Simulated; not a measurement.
An unnamed-code run. Input:

Unnamed-code input:
```yaml
crystal:
  lattice:
    - [3.3099999625, 0.0, 0.0]
    - [-1.6549999813, 2.8665440541, 0.0]
    - [0.0, 0.0, 5.27614]
  atoms:
    - { symbol: Sc, position: [0.3333333333, 0.6666666667, 0.75] }
    - { symbol: Sc, position: [0.6666666667, 0.3333333333, 0.25] }
kpoints:
  mp_grid: { grid: [11, 11, 6] }
basis: { xc_grid: 2 }
hamiltonian:
  xc: pbesol
  pseudopotentials: { paw: { folder: ./paw }, kind: paw }
scf:
  occupations: { method: gaussian, width: 0.1 }
relax:
  f_tol: 0.02
  max_steps: 150
  cell: {}
output: { eigenvalues: true }
```

Output (shortened):

```
Relaxation: its limit of steps is 150 (relax.max_steps)
Pseudopotentials: kind: paw
Pseudopotential: Sc, paw, valence charge 11
Functional definition: PBEsol
Crystal: 2 atoms, lattice volume = 50.061 Å³
Basis set: ecut = 420 eV, 989 PW (Γ), exchange–correlation on 48×48×72 points (8 copies of the dense FFT grid, shifted against one another)
Bands: 15, of which v1, the nominal top of the filled ones, is band 11 counted from 1 (10 counted from 0)
Symmetry: 24 space group operations
Space group: P63/mmc (ITA 194), of the structure as read, at distance tolerance 3.7e-5 Å
k-points: 64 of 726
PAW frozen core: Sc, regenerated for the run's functional, and the local potential with it
Initial density: superposition of atomic densities (chi_scale 0.1, normalization cell)
Initial wavefunctions: pseudopotential atomic-orbital guess
Eigensolver: davidson
Functional: x = pbesol(κ = 0.804, μ = 0.12345679012345678), c = pbesol(β = 0.046)
all-band conjugate gradients solve this SCF's bands
SCF 1 converged in 6 iterations: F = -4222.720802 eV  dr2 = 9.58e-10
relax step   1: F+E_penalty+E_count = -4222.72080212 eV  Δ(F+E_penalty+E_count) = +0.000e0 eV  max|allowed force component| = 7.401e-17 eV/Å  Δτ_max = 0.0000 Å  P = -2.929 GPa  Ω = 50.061 Å³  (6 SCF iters, dr2 threshold 1.00e-7 eV, accepted)
density extrapolation: transplant  |δρ|_rms = 1.411e-2 e/Å³  SAD shift = 5.727e-2 e/Å³
Crystal: 2 atoms, lattice volume = 46.729 Å³
Basis set: ecut = 420 eV, 929 PW (Γ), exchange–correlation on 48×48×72 points (8 copies of the dense FFT grid, shifted against one another)
Initial density: handed on by an earlier stage of this run
Initial wavefunctions: those handed on with the density
SCF 2 converged in 6 iterations: F = -4222.751395 eV  dr2 = 4.00e-12
relax step   2: F+E_penalty+E_count = -4222.75139469 eV  Δ(F+E_penalty+E_count) = -3.059e-2 eV  max|allowed force component| = 1.804e-16 eV/Å  Δτ_max = 0.0000 Å  P = +0.665 GPa  Ω = 46.729 Å³  energy of the carried Pulay correction = +4.841e-5 eV  (6 SCF …
density extrapolation: transplant  |δρ|_rms = 1.448e-2 e/Å³  SAD shift = 9.962e-3 e/Å³
Crystal: 2 atoms, lattice volume = 47.262 Å³
Basis set: ecut = 420 eV, 953 PW (Γ), exchange–correlation on 48×48×72 points (8 copies of the dense FFT grid, shifted against one another)
SCF 3 converged in 6 iterations: F = -4222.752824 eV  dr2 = 1.79e-13
relax step   3: F+E_penalty+E_count = -4222.75282401 eV  Δ(F+E_penalty+E_count) = -1.429e-3 eV  max|allowed force component| = 1.203e-16 eV/Å  Δτ_max = 0.0000 Å  P = -0.005 GPa  Ω = 47.262 Å³  energy of the carried Pulay correction = +4.017e-5 eV  (6 SCF …
density extrapolation: transplant  |δρ|_rms = 1.443e-2 e/Å³  SAD shift = 8.258e-4 e/Å³
Crystal: 2 atoms, lattice volume = 47.255 Å³
SCF 4 converged in 7 iterations: F = -4222.752836 eV  dr2 = 8.04e-16
relax step   4: F+E_penalty+E_count = -4222.75283561 eV  Δ(F+E_penalty+E_count) = -1.159e-5 eV  max|allowed force component| = 6.014e-17 eV/Å  Δτ_max = 0.0000 Å  P = +0.001 GPa  Ω = 47.255 Å³  energy of the carried Pulay correction = +4.023e-5 eV  (7 SCF …
Crystal: 2 atoms, lattice volume = 47.255 Å³
Initial wavefunctions: pseudopotential atomic-orbital guess (no wavefunctions were taken with the density)
SCF 5 converged in 8 iterations: F = -4222.752784 eV  dr2 = 9.34e-19
relax step   5: F+E_penalty+E_count = -4222.75278423 eV  Δ(F+E_penalty+E_count) = +5.138e-5 eV  max|allowed force component| = 1.665e-16 eV/Å  Δτ_max = 0.0000 Å  P = +0.002 GPa  Ω = 47.255 Å³  stress off target by 3.47e-3 GPa  SCF on the basis re-selected at …
SCF converged after 8 iterations
Stability not checked: this state was not tested for a lower state beside it, because too few of the mixer's solves of this state at the end of the SCF gave a …
Free energy (F): -4222.752784 eV
Harris-Foulkes:  -4222.752784 eV  (|F-HF|=9.09e-13)
Internal energy: -4222.734725 eV  (E = F + TS)
E sigma→0 (E₀):  -4222.743755 eV
Entropy (-TS):   -0.018059 eV (-9.030 meV/atom)
Fermi energy:    9.500677 eV
--- Per-component energies (eV) ---
  E_band       = -328.149979
  E_kinetic    = 413.539828
  E_local      = -1661.541761  (includes V_loc(G=0)·N_el)
  E_nonlocal   = 288.738725
  E_hartree    = 592.850596
  E_xc         = -169.100757
  E_vxc        = -208.736350  (∫ρ·V_xc dr)
  E_paw        = -1934.410139  (= ΣΔE_a)
  E_vpaw       = -345.851693  (= ΣTr[D̂ρ^β])
  E_aug_tail   = 0.000080  (compensation charges beyond the density's cutoff)
  E_ewald      = -1753.069348
  E_core_change = 0.258050  (= ΣΔE_core)
  E_smearing   = -0.018059  (= −TS)
  E_closure    =  0.000000  (closes the sum)
  Σ components = -4222.752784   (vs F -4222.752784, Δ=0.00e0)
--- Forces (eV/Å), atoms counted from 1 ---
  atom   1  Sc     0.00000000     0.00000000     0.00000000
  atom   2  Sc     0.00000000     0.00000000     0.00000000
  max |Σ_I F_I| component: 3.70e-17 eV/Å
--- Stress (GPa, compression-positive) ---
        0.001915       0.000000       0.000000
        0.000000       0.001915       0.000000
        0.000000       0.000000       0.003474
  P = ⅓ Tr σ = 0.0024 GPa (0.024 kbar)
  The stress holds the Pulay correction. Without it, at fixed plane waves, as pw.x and ABINIT print it: P =  0.0000 GPa
  The stress includes an estimate of the error left by incomplete SCF convergence (largest component 0.0000 GPa).
--- Band table (eV; the first three rows and the last of 64) ---
  k-point 0: bands = ["-39.5942", "-39.5064", "-18.5533", "-18.1529", "-18.1529", "-18.0742", "-18.0742", "-18.0389", "4.2959", "7.8069", "10.2397", "11.1385", "11.1385", "11.4377", "11.6224"]
  k-point 1: bands = ["-39.5884", "-39.5123", "-18.5201", "-18.1476", "-18.1476", "-18.0795", "-18.0795", "-18.0747", "4.4917", "7.5634", "10.1461", "11.0458", "11.0458", "11.3043", "11.5002"]
  k-point 2: bands = ["-39.5724", "-39.5285", "-18.4285", "-18.1715", "-18.1333", "-18.1333", "-18.0939", "-18.0939", "5.0530", "6.8378", "10.1885", "10.9519", "10.9718", "10.9718", "11.2506"]
  k-point 63: bands = ["-39.5068", "-39.5068", "-18.4528", "-18.4528", "-18.3106", "-18.3106", "-18.1253", "-18.1253", "8.8491", "8.8491", "9.5628", "9.5628", "9.7991", "9.7991", "11.9849"]
  band table: 15 of 15 bands, residual norms ≤ 1.0e-3 eV
--- Relaxed structure (4 steps of the walk, 4 accepted, 1 SCFs on fresh bases) ---
  F+E_penalty+E_count = -4222.75278423 eV   max|allowed force component| = 1.665e-16 eV/Å   (the final SCF, on the basis selected at the relaxed cell)
to start a new deck from the relaxed geometry:
  cell:  # Å, volume = 47.2546 Å³
    - [3.2754963566595543, 2.8566684314697164e-11, 0.0]
    - [-1.6377481783545167, 2.8366630548562655, 0.0]
    - [0.0, 0.0, 5.085800077075586]
  atoms:
    - { symbol: Sc, position: [0.33333333333333337, 0.6666666666666666, 0.7500000000000001] }
    - { symbol: Sc, position: [0.6666666666666667, 0.3333333333333333, 0.25000000000000006] }
```

Cost: roughly 12 core-seconds on shared cores.

Space group P6_3/mmc (hcp (Mg type)). The PBEsol relaxation kept the symmetry of its start. No spin polarisation was allowed.

Potentials: the earlier of the program's two PAW sets. The files were generated under PBE; for other functionals the program regenerates the frozen cores, and for LDA and PBEsol the local potential too.

The unnamed code is a plane-wave DFT program.
